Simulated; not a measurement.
**La vacancy in LaZn5**

Level of theory: PBE, no spin polarisation, scalar-relativistic; plane waves to 420 eV (PAW set soft_2), k-mesh 3×3×3.

The relaxed host crystal (no gap at this level of theory):

```
CELL_PARAMETERS angstrom
5.46313 0.00000 0.00000
-2.73157 4.73121 0.00000
0.00000 0.00000 4.27946
ATOMIC_POSITIONS crystal
La 0.00000 0.00000 0.00000
Zn 0.33333 0.66667 0.00000
Zn 0.66667 0.33333 0.00000
Zn 0.50000 0.00000 0.50000
Zn 0.50000 0.50000 0.50000
Zn 0.00000 0.50000 0.50000
```

Supercell of 18 atoms, rows of the matrix [[1,1,-1],[0,-1,-1],[-1,0,-1]] times the cell vectors; La vacancy at (0.000, 0.000, 0.000) in fractions of the cell above. Atoms are relaxed at the host's cell. The cell loses 1 of its 3 La, so this is a heavily defective crystal.

Q: How does the lattice relax around the defect?

A: Distances from the empty La site (Å), by shell of the perfect crystal:

```csv
shell,perfect crystal,"relaxed, charge 0"
6 Zn,3.15,2.78
```

```tsv
charge	gap of the cell on the mesh (eV)
0	0.00
```

No formation energy is given, since most atoms moved, so the host may distort by itself.

Caveats: most atoms moved far, the host may distort by itself; small supercell, so energies and levels can be off by tenths of an eV; the atoms kept the symmetry of the start, so a distorted state could lie lower.

Wall times, where recorded: PBE single point (18 atoms), 4.4 s; PBE cell relaxation (6 atoms), 13 s; PBE relaxation (17 atoms), 17 s. They ran on 8 threads of Arm Neoverse V1. Launch command: `dft run input.yaml --threads 8 --pin off --max-ram 14336MiB --backend cpu --events-out ev --progress --plain --runs-dir out`. Each time covers all that its run computed. The machines were shared, and the program was a development build.
